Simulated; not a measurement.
Sn:
Space group Im-3m (No. 229); a = b = c = 8.068 Å, α = β = γ = 90.00°

| atom | site | symmetry | x | y | z |
|---|---|---|---|---|---|
| Sn | 12d | -4m.2 | 0.0000 | 0.2500 | 0.5000 |
(The calculation used a cell of 6 atoms; values per cell refer to that cell.)

Relaxed with PBEsol.

Problem. Which orbitals make up the states near the Fermi level in PBEsol in a plane-wave PAW code?

Solution. Within 0.5 eV of the Fermi level: Sn 5p 80 %, Sn 5s 17 %. Projections are on Löwdin-orthogonalised atomic valence shells; empty p or d shells of many metals are not among them.

Problem. Tabulate the density of states.

Solution. States/eV per cell of 6 atoms, in 0.25 eV bins, energy from the Fermi level.

```tsv
E (eV)	total	Sn 5p	Sn 5s	Sn 4d
-7.85	1.91	0.64	1.26	0.01
-7.60	2.64	0.91	1.71	0.01
-7.35	1.80	0.60	1.19	0.01
-7.10	3.52	1.04	2.45	0.01
-6.85	2.82	0.86	1.94	0.01
-6.60	1.92	0.65	1.26	0.01
-6.35	1.94	0.73	1.19	0.01
-6.10	1.78	0.68	1.09	0.01
-5.85	1.74	0.67	1.05	0.01
-5.60	1.77	0.68	1.08	0.01
-5.35	1.38	0.52	0.85	0.00
-5.10	0.52	0.22	0.29	0.00
-4.85	0.95	0.39	0.55	0.00
-4.60	1.26	0.51	0.74	0.00
-4.35	1.10	0.46	0.64	0.00
-4.10	1.06	0.59	0.46	0.00
-3.85	1.25	0.82	0.41	0.00
-3.60	1.18	0.86	0.30	0.00
-3.35	1.83	1.58	0.23	0.00
-3.10	2.88	2.54	0.29	0.00
-2.85	2.23	1.98	0.21	0.00
-2.60	5.02	4.66	0.29	0.01
-2.35	5.84	5.50	0.27	0.01
-2.10	4.83	4.58	0.21	0.01
-1.85	2.15	2.03	0.10	0.00
-1.60	5.45	5.26	0.14	0.01
-1.35	7.21	6.93	0.20	0.02
-1.10	3.83	3.70	0.09	0.01
-0.85	2.94	2.85	0.06	0.01
-0.60	2.21	2.15	0.03	0.01
-0.35	1.25	1.22	0.01	0.01
-0.10	0.33	0.32	0.00	0.00
0.15	0.96	0.66	0.26	0.00
0.40	2.21	1.55	0.58	0.01
0.65	3.12	2.22	0.79	0.01
0.90	3.35	2.29	0.94	0.01
1.15	4.56	2.98	1.39	0.01
1.40	3.81	2.62	0.99	0.01
1.65	3.25	2.30	0.75	0.01
1.90	4.41	3.21	0.87	0.01
2.15	4.39	3.39	0.63	0.01
2.40	3.57	2.71	0.56	0.01
2.65	4.04	3.10	0.59	0.01
2.90	4.81	3.71	0.61	0.01
3.15	5.38	4.01	0.57	0.01
3.40	4.14	2.88	0.38	0.01
3.65	4.36	2.85	0.38	0.01
3.90	5.63	3.66	0.37	0.01
4.15	6.85	4.13	0.54	0.01
4.40	4.73	2.19	0.27	0.01
4.65	4.67	1.79	0.21	0.00
4.90	2.67	0.94	0.12	0.00
```

The start of the workflow was typed in or built on a structure type; the Crystallography Open Database copy checked does not list it. It is not the phase usual at ambient conditions (space group No. 141). The PBEsol relaxation kept the symmetry of its start; its stability against distortions is not shown here. The volume moved by 32 % from the start of the relaxation. Spin–orbit coupling is left out wherever it is not named.

Potentials: the earlier of the program's two PAW sets. The files were generated under PBE; for other functionals the program regenerates the frozen cores, and for LDA and PBEsol the local potential too.
